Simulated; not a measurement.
EuGe:
```yaml
crystal:
  lattice:
    - [2.30866, -5.58149, 0.00000]
    - [2.30866, 5.58149, 0.00000]
    - [0.00000, 0.00000, 4.05932]
  atoms:
    - { symbol: Eu, position: [0.13970, 0.86030, 0.25000] }
    - { symbol: Eu, position: [0.86030, 0.13970, 0.75000] }
    - { symbol: Ge, position: [0.42754, 0.57246, 0.25000] }
    - { symbol: Ge, position: [0.57246, 0.42754, 0.75000] }
```

Relaxed with r²SCAN. The run started spin-polarised and ended ferromagnetic. Special points in fractions of this cell's reciprocal vectors: Γ (0.000, 0.000, 0.000); Y (-0.500, 0.500, 0.000); C0 (-0.293, 0.707, 0.000); Σ0 (0.293, 0.293, 0.000); Z (0.000, 0.000, 0.500); A0 (0.293, 0.293, 0.500); E0 (-0.293, 0.707, 0.500); T (-0.500, 0.500, 0.500); S (0.000, 0.500, 0.000); R (0.000, 0.500, 0.500).

Q: List the band energies nearest the Fermi level at these points for r²SCAN (plane waves, PAW).

A: In eV from the Fermi level; about four levels below and three above (degenerate sets whole), none deeper than 8.9 eV; points with the same levels are listed once.

```
k                                   below                above
----  -----------------------------------  -------------------
Γ ↑   -0.30 -0.30 -0.30 -0.26 -0.21 -0.11       0.94 1.26 2.26
Y ↑               -0.26 -0.25 -0.11 -0.09       0.13 1.90 1.95
C0 ↑              -0.27 -0.26 -0.17 -0.15       1.06 1.32 1.34
Z ↑   -0.25 -0.25 -0.24 -0.24 -0.11 -0.11  3.01 3.01 4.50 4.50
A0 ↑              -0.25 -0.25 -0.20 -0.20  0.21 0.21 2.95 2.95
T ↑               -0.21 -0.21 -0.11 -0.11  0.76 0.76 2.38 2.38
S ↑               -0.26 -0.24 -0.22 -0.10       1.06 1.30 1.62
R ↑               -0.21 -0.21 -0.02 -0.02  3.66 3.66 3.90 3.90
Γ ↓               -6.48 -1.86 -1.85 -1.37       0.12 1.35 1.95
Y ↓               -6.73 -1.62 -1.53 -1.33       0.05 0.58 1.88
C0 ↓              -3.39 -1.95 -1.25 -1.19       1.36 1.94 2.12
Z ↓               -2.53 -2.53 -1.47 -1.47  0.57 0.57 3.87 3.87
A0 ↓              -2.77 -2.77 -1.14 -1.14  1.41 1.41 3.32 3.32
T ↓               -3.19 -3.19 -1.12 -1.12  1.49 1.49 3.02 3.02
S ↓               -3.44 -1.95 -1.73 -1.03       1.66 1.77 2.45
R ↓               -2.55 -2.55 -1.28 -1.28  1.20 1.20 4.17 4.17
```

Space group Cmcm. The workflow started from a Materials Project entry (that database holds measured and hypothetical structures alike); the Crystallography Open Database copy checked does not list it. Its standing as an ambient phase is unchecked. The cell was relaxed with r²SCAN under the symmetry of its start; its stability against distortions is not shown here. Spin order of the final state: ferromagnetic, chosen from 2 collinear starts compared on coarse meshes (ties went to the first, and starts can fall back to one state), not a proven ground state. The 4f shell is in the valence, and the state reached may lie above the lowest one. Other orbital occupations within this spin state were not tried. No Hubbard U is applied. Scalar-relativistic: spin–orbit coupling is off unless named, which matters more the heavier the elements.

Potentials: the later of the program's two PAW sets.
